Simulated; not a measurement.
Total density of states per atom from the unnamed program at the r²SCAN level (PAW), in 0.25 eV bins, energy from the valence-band maximum:

(E (eV), states/eV/atom): (-6.47, 0.00); (-6.22, 0.40); (-5.97, 0.51); (-5.72, 0.55); (-5.47, 0.68); (-5.22, 0.71); (-4.97, 0.61); (-4.72, 0.59); (-4.47, 0.54); (-4.22, 0.57); (-3.97, 0.65); (-3.72, 0.74); (-3.47, 0.74); (-3.22, 0.87); (-2.97, 0.83); (-2.72, 0.89); (-2.47, 0.77); (-2.22, 0.84); (-1.97, 0.82); (-1.72, 0.58); (-1.47, 0.61); (-1.22, 0.77); (-0.97, 0.91); (-0.72, 1.01); (-0.47, 0.47); (-0.22, 0.43); (0.03, 0.05); (0.28, 0.00); (0.53, 0.00); (0.78, 0.00); (1.03, 0.00); (1.28, 0.00); (1.53, 0.00); (1.78, 0.00); (2.03, 0.00); (2.28, 0.00); (2.53, 0.00); (2.78, 0.00); (3.03, 0.05); (3.28, 0.18); (3.53, 0.26); (3.78, 0.74); (4.03, 0.32); (4.28, 0.30); (4.53, 0.36); (4.78, 0.35); (5.03, 0.48); (5.28, 0.72); (5.53, 0.76); (5.78, 0.58); (6.03, 0.60); (6.28, 0.48); (6.53, 0.39); (6.78, 0.33); (7.03, 0.33); (7.28, 0.31); (7.53, 0.29)

Question: Which of these materials gives this?
A. CoO, nearly rock salt
B. ZrO2, P2_1/c (Zr on 4e, O on 4e, O on 4e)
C. MgO, rock salt
D. Ta2O5, Pmmn (Ta on 4e, O on 4e, O on 4e, O on 2a)

Answer: D, Ta2O5, Pmmn (Ta on 4e, O on 4e, O on 4e, O on 2a). Top 1 eV of the valence band: O 2p 97 %. Bottom 1 eV of the conduction band: Ta 5d 87 %, O 2p 8 %. Projections are on Löwdin-orthogonalised atomic valence shells; empty p or d shells of many metals are not among them.

The workflow started from a Materials Project entry (that database holds measured and hypothetical structures alike); the Crystallography Open Database copy checked does not list it. COD files the formula under space group No. 49, so this cell is another polymorph or a model. Whether it is the stable phase at ambient conditions was not checked. The r²SCAN relaxation kept the symmetry of its start; whether a distortion lowers the energy is not shown. The run is not spin-polarised. Spin–orbit coupling is left out wherever it is not named.

Potentials: the later of the program's two PAW sets.
